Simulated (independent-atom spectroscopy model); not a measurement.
**Ba₂NiMoO₆: X-ray fluorescence**

Material: Ba₂NiMoO₆, density 6.693 g/cm³ (from a cell in the Crystallography Open Database). Simulated primary fluorescence of a thick homogeneous sample (Sherman equation, xraylib cascade cross sections); no secondary enhancement or detector response. Only a fixed set of main lines is modelled (Kα, Kβ; from Sc Lℓ, Lη, Lα, Lβ1-4,6,15, Lγ1-3; from Gd Mα and Mβ, which are rough), and Siegbahn partners within 80 eV are merged at their weighted mean. Lines under 1 keV or 0.3 % are left out.

Conditions: 17.479 keV photons, incidence 90°, take-off 30° from the surface.

```
energy (keV)  assignment  relative intensity  depth (μm)
       2.293    Mo Lα1,2                0.74        0.59
       3.954       Ba Lℓ                0.92         1.6
       4.331       Ba Lη                0.49         1.9
       4.465    Ba Lα1,2                32.1         2.1
       4.827      Ba Lβ1                22.8         2.5
       4.897    Ba Lβ3,4                13.8         2.6
       4.994      Ba Lβ6                0.37         2.8
       5.157   Ba Lβ2,15                 7.2         3.0
       5.531      Ba Lγ1                 2.8         1.9
       5.804    Ba Lγ2,3                 2.0         1.7
       7.472    Ni Kα1,2               100.0         2.8
       8.265    Ni Kβ1,3                17.3         3.6
```

The depth is the 1/e sampling depth of each line in this geometry.

No peak is listed for O: its lines are not excited, lie outside the range or fall under the cut.
